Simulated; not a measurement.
Question: PbI₂ in space group R-3m (No. 166; Pb on 6c, I on 6c, I on 6c) is relaxed with PBE in a plane-wave PAW code. What lattice parameters of the conventional cell result?

Answer: a = 4.674 Å, c = 47.158 Å.

Question: Give the free coordinates with the occupied sites.

Answer: In one choice of origin and axes:

```csv
atom,site,symmetry,x,y,z
Pb,6c,3m,0.0000,0.0000,0.4168
I,6c,3m,0.0000,0.0000,0.1229
I,6c,3m,0.0000,0.0000,0.2893
```

Question: Is it a metal or does it have a gap at this level?

Answer: A gap of 2.44 eV, indirect.

The workflow started from a Materials Project entry (that database holds measured and hypothetical structures alike); the Crystallography Open Database files this formula in space group No. 166, but the cells were not matched. It is not the phase usual at ambient conditions (space group No. 164). The PBE relaxation kept the symmetry of its start; its stability against distortions is not shown here. A crystal of weakly bound layers computed without a dispersion correction: the cell and the soft elastic constants depend strongly on that. Scalar-relativistic: spin–orbit coupling is off unless named, which matters more the heavier the elements.

Potentials: the later of the program's two PAW sets.
